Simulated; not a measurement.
A: K₂NaInP₂ (space group Ibam), a = 6.5908 Å, b = 14.8510 Å, c = 6.5825 Å, α = 90.00°, β = 90.00°, γ = 90.00°
B: BaTi(BO₃)₂ (space group R-3), a = b = 5.023 Å, c = 16.337 Å, α = β = 90.00°, γ = 120.00°
C: CrO2 (rutile), a = b = 4.3924 Å, c = 2.8875 Å, α = β = γ = 90.00°
D: RhSi (space group Pnma), a = 5.5372 Å, b = 3.0610 Å, c = 6.3690 Å, α = 90.00°, β = 90.00°, γ = 90.00°

Scan: energy against volume (even scaling of the relaxed cell, atoms relaxed at each volume, symmetry kept). One method and one kind of scan serve all of them; meshes and ranges differ. All were relaxed with their symmetry unable to fall. At this level RhSi is a metal. BaTi(BO3)2 is run without spin polarisation. CrO2 is run spin-polarised and with no Hubbard U. Relaxed CrO2 ends ferromagnetic. RhSi is run without spin polarisation. This structure of RhSi comes from the Materials Project and wasn't matched to a measured cell, so whether it has been observed is unchecked. The magnetic order is the one the run started from; other orders were not tried. (This holds for the magnetic or f-shell members.)

Task: Order them by bulk modulus at fixed cell shape (fitted) (highest first) at the level PBEsol (plane waves to 420 eV, PAW, scalar-relativistic).

Result: C (260 GPa), D (222 GPa), B (122 GPa), A (25.2 GPa)

(Under strain, the slope of the energy per volume gives the stress and its curvature an elastic modulus.)
